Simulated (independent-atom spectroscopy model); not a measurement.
## Data sheet for WO₃ from an independent-atom model

Density 7.16 g/cm³ (nominal value); formula mass 232 g/mol; mass fractions W 79.3 %, O 20.7 %.

**Photoelectron survey.** Simulated without chemical shifts from Dirac-Slater cross sections, dipole angular factors and TPP-2M paths; analyser transmission is flat. The TPP-2M gap parameter is 2.7 eV. At this photon energy non-dipole terms are ignored and TPP-2M is extrapolated. Listed are full shells bound by more than 14 eV, with kinetic energy above 150 eV and area above 1 % of the strongest (a doublet is listed only if both partners pass the cuts on binding and kinetic energy, and then whole if its stronger partner passes 1 %); Auger lines and the 2s levels of N, O and F are left out, and shallow levels are bands in real solids.

Conditions: photon energy 9251.7 eV, 45° between source and analyser.

```csv
binding energy (eV),assignment,relative intensity
31.4,W 4f7/2,1.2
33.6,W 4f5/2,0.97
36.8,W 5p3/2,4.1
45.3,W 5p1/2,2.6
75.6,W 5s,2.8
243.5,W 4d5/2,16.5
255.9,W 4d3/2,12.4
423.6,W 4p3/2,27.1
490.4,W 4p1/2,16.4
532.0,O 1s,7.0
594.1,W 4s,14.4
1809.0,W 3d5/2,71.2
1872.0,W 3d3/2,52.8
2281.0,W 3p3/2,100.0
2575.0,W 3p1/2,57.3
2820.0,W 3s,43.2
```

**Electron-excited X-ray lines.** Line intensities are computed for a thin foil, without absorption or detector efficiency. Only a fixed set of main lines is modelled (Kα, Kβ; from Sc Lℓ, Lη, Lα, Lβ1-4,6,15, Lγ1-3; from Gd Mα and Mβ, which are rough), and Siegbahn partners within 80 eV are merged at their weighted mean. Lines under 0.5 % are left out.

Conditions: 200 keV beam, spectrum up to 40 keV.

Peaks as energy (keV) (assignment, relative intensity): 0.525 (O Kα1,2, 92.6), 1.773 (W Mα1,2, 100.0), 1.834 (W Mβ, 31.5), 7.387 (W Lℓ, 2.7), 8.391 (W Lα1,2, 58.6), 8.724 (W Lη, 0.71), 9.525 (W Lβ4, 4.0), 9.612 (W Lβ6, 0.66), 9.672 (W Lβ1, 26.2), 9.819 (W Lβ3, 5.0), 9.960 (W Lβ2,15, 10.4), 11.285 (W Lγ1, 4.9), 11.646 (W Lγ2,3, 2.3).

**Electron mean free paths.** Computed with TPP-2M (inelastic) and free-atom Dirac partial waves (elastic, transport); the effective attenuation length for overlayers is L = λ(1 − 0.738 ω) with albedo ω = λ/(λ + λ_tr). The TPP-2M gap parameter is 2.7 eV. Both formulas are extrapolated above 2 keV.

TPP-2M valence count per formula unit: 24; free-electron plasmon energy 24.8 eV.

| energy (eV) | inelastic λ (nm) | elastic (nm) | transport (nm) | albedo | attenuation length (nm) |
| --- | --- | --- | --- | --- | --- |
| 100 | 0.481 | 0.289 | 0.867 | 0.357 | 0.354 |
| 103 | 0.484 | 0.294 | 0.895 | 0.351 | 0.359 |
| 200 | 0.619 | 0.437 | 1.82 | 0.254 | 0.503 |
| 300 | 0.774 | 0.571 | 2.46 | 0.239 | 0.637 |
| 435 | 0.978 | 0.722 | 3.19 | 0.235 | 0.809 |
| 3000 | 4.17 | 2.33 | 22.3 | 0.158 | 3.69 |
| 5000 | 6.34 | 3.23 | 44.3 | 0.125 | 5.76 |
| 10000 | 11.3 | 5.04 | 119 | 0.087 | 10.6 |

**Photon attenuation.** Calculated by the mixture rule from the Elam, Ravel and Sieber tables (narrow beam).

| hν (keV) | μ/ρ (cm²/g) | half-value layer (mm) | photo (%) | coherent (%) | incoherent (%) |
| --- | --- | --- | --- | --- | --- |
| 10 | 78.08 | 0.0124 | 95.3 | 4.6 | 0.1 |
| 15 | 110.5 | 0.00876 | 97.8 | 2.1 | 0.1 |
| 30 | 18.11 | 0.0535 | 94.1 | 5.3 | 0.6 |
| 50 | 4.763 | 0.203 | 88.2 | 9.4 | 2.3 |
| 74.3 | 7.530 | 0.129 | 95.3 | 3.2 | 1.5 |
| 150 | 1.282 | 0.755 | 86.3 | 5.5 | 8.2 |
| 173 | 0.9078 | 1.07 | 82.8 | 6.1 | 11.2 |
| 356 | 0.2069 | 4.68 | 53.2 | 7.0 | 39.7 |
| 588 | 0.1056 | 9.16 | 30.5 | 5.3 | 64.2 |
| 661.7 | 0.09355 | 10.3 | 26.3 | 4.7 | 69.0 |
